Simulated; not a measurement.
## Li2CaGeAu4: settings compared

Input:

```yaml
crystal:
  lattice:
    - [-2.922254, 2.922254, 3.748739]
    - [2.922254, -2.922254, 3.748739]
    - [2.922254, 2.922254, -3.748739]
  atoms:
    - { symbol: Au, position: [0.348, 0.348, 0.398] }
    - { symbol: Au, position: [0.652, 0.05, 0.0] }
    - { symbol: Au, position: [0.95, 0.95, 0.602] }
    - { symbol: Au, position: [0.05, 0.652, 0.0] }
    - { symbol: Ca, position: [0.5, 0.5, 0.0] }
    - { symbol: Ge, position: [0.0, 0.0, 0.0] }
    - { symbol: Li, position: [0.75, 0.25, 0.5] }
    - { symbol: Li, position: [0.25, 0.75, 0.5] }
  symmetry: { tolerance: 0.0003 }
kpoints:
  mp_grid: { grid: [4, 4, 4], shift: [0, 0, 0] }
magnetization:
  spin_polarized: false
scf:
  occupations: { method: fermi_dirac, width: 0.0105 }
hamiltonian:
  pseudopotentials: { kind: paw }
  xc: pbe
basis:
  ecutwfc: 420
output:
  forces: true
  stress: true
  eigenvalues: true
  write_density: true
  write_potential: true
  elf: true
  volumetric_format: npy
```

Launch command:

```bash
dft run input.yaml --threads 1 --pin off --max-ram 2560MiB --backend cpu --events-out ev --progress --plain --runs-dir out
```

Origin of the cell: a known structure type with other elements, at an estimated volume, so it need not be a known compound.

Output of this run (shortened):

```
Pseudopotentials: kind: paw
Pseudopotential: Au, paw, valence charge 19, recommended cutoff 420 eV (normal), Au.paw
Pseudopotential: Ca, paw, valence charge 10, recommended cutoff 420 eV (normal), Ca.paw
Pseudopotential: Ge, paw, valence charge 14, recommended cutoff 420 eV (normal), Ge.paw
Pseudopotential: Li, paw, valence charge 3, recommended cutoff 420 eV (normal), Li.paw
Functional definition: PBE
  exchange = pbe_x(kappa = kappa, mu = beta*pi^2/3)
  correlation = pbe_c(beta = beta)
Crystal: 8 atoms, lattice volume = 128.050 Å³
Basis set: ecut = 420 eV, 2517 PW (Γ), exchange–correlation on 80×80×80 points (8 copies of the dense FFT grid, shifted against one another)
Bands: 64, of which v1, the nominal top of the filled ones, is band 53 counted from 1 (52 counted from 0)
Symmetry: 8 space group operations
[… 10 lines left out …]
Initial density: superposition of atomic densities (neutral atoms: chi_scale 0, normalization atom), corrected by the library's trained network
Functional: x = pbe(κ = 0.804, μ = 0.219515), c = pbe(β = 0.066725)
SCF iter   1: F=—  HF=-59108.953691 eV  Δρ=5.15e-3  dr2=8.44e-2  defer=5
SCF iter   2: F=—  HF=-59108.942245 eV  Δρ=3.00e-3  dr2=3.36e-2  defer=53
SCF iter   3: F=—  HF=-59108.935386 eV  Δρ=7.19e-4  dr2=6.16e-4  defer=53
SCF iter   4: F=—  HF=-59108.935319 eV  Δρ=2.15e-4  dr2=1.51e-4  defer=53
SCF iter   5: F=—  HF=-59108.935291 eV  Δρ=6.83e-5  dr2=6.77e-6  defer=53
SCF iter   6: F=—  HF=-59108.935292 eV  Δρ=2.93e-5  dr2=1.33e-6  defer=53
SCF iter   7: F=—  HF=-59108.935292 eV  Δρ=1.15e-5  dr2=1.84e-7  defer=53
SCF iter   8: F=-59108.935292 eV  HF=-59108.935292 eV  Δρ=4.63e-6  dr2=2.37e-8
SCF 1 converged in 8 iterations: F = -59108.935292 eV  dr2 = 2.37e-8
SCF converged after 8 iterations
Free energy (F): -59108.935292 eV
Harris-Foulkes:  -59108.935292 eV  (|F-HF|=8.02e-9)
Internal energy: -59108.930792 eV  (E = F + TS)
E sigma→0 (E₀):  -59108.933042 eV
Entropy (-TS):   -0.004500 eV (-0.563 meV/atom)
Fermi energy:    15.730836 eV
--- Per-component energies (eV) ---
  E_band       = -1558.763768
  E_kinetic    = 2910.873837
  E_local      = -13107.743533  (includes V_loc(G=0)·N_el)
  E_nonlocal   = 711.249607
  E_hartree    = 5587.664252
  E_xc         = -1168.126940
  E_vxc        = -1393.209951  (∫ρ·V_xc dr)
  E_paw        = -41749.978860  (= ΣΔE_a)
  E_vpaw       = -1855.259188  (= ΣTr[D̂ρ^β])
  E_aug_tail   = 0.005859  (compensation charges beyond the density's cutoff)
  E_ewald      = -12292.875014
  E_smearing   = -0.004500  (= −TS)
  Σ components = -59108.935292   (vs F -59108.935292, Δ=0.00e0)
--- Forces (eV/Å), atoms counted from 1 ---
  atom   1  Au     6.388032     6.388032     6.802809
  atom   2  Au     6.388032    -6.388032    -6.802809
  atom   3  Au    -6.388032    -6.388032     6.802809
  atom   4  Au    -6.388032     6.388032    -6.802809
  atom   5  Ca     0.000000     0.000000     0.000000
  atom   6  Ge     0.000000     0.000000     0.000000
  atom   7  Li     0.000000     0.000000    -0.000000
  atom   8  Li     0.000000     0.000000    -0.000000
  max |Σ_I F_I| component: 2.56e-15 eV/Å
--- Stress (GPa, compression-positive) ---
       67.287580       0.000000      -0.000000
        0.000000      67.287580      -0.000000
       -0.000000      -0.000000      52.825838
  P = ⅓ Tr σ = 62.4670 GPa (624.670 kbar)
```

The same input was run again with these changes:

1. `accuracy` default → medium; `hamiltonian.hubbard` default → { sites: [{ species: Au, l: d, u_eff: 6.0 }], double_counting: fll }; `scf.n_extra_bands` default → 32
2. `accuracy` default → low; `basis.ecutwfc` 420 → "44.1 Ry"
3. `crystal.symmetry` { tolerance: 0.0003 } → { detect: false }; `hamiltonian.dispersion` default → d3bj; `basis.ecutrho_ratio` default → 4
4. `scf.occupations` { method: fermi_dirac, width: 0.0105 } → { method: fixed }; `scf.max_iter` default → 100

| run | end | SCF iterations | P (GPa) | max force component (eV/Å) | moment (μB) | ΔE(σ→0) (meV/atom) |
| --- | --- | --- | --- | --- | --- | --- |
| base | converged | 8 | 62.47 | 6.803 | – | 0 |
| 1 | converged | 9 | 63.77 | 6.931 | – | – |
| 2 | converged | 8 | 62.43 | 6.798 | – | -1.72 |
| 3 | converged | 8 | 57.36 | 6.799 | – | – |
| 4 | converged | 7 | 62.29 | 6.810 | – | 3.99 |

Energies are compared only where functional, datasets, charge and starting cell are the same.

Not properties of the system: run 4 (fixed occupations whatever the gap).

Caveats of the base run: no spin-orbit coupling, though heavy elements are present; the given cell is far from equilibrium, with atoms too close or a volume far off; the k mesh is coarse if the cell is a metal.

The base run ran for 8.6 s on 1 thread of Intel(R) Xeon(R) Platinum 8488C (Sapphire Rapids), on a shared host, peak memory 0.48 GiB, from the program's own first density.
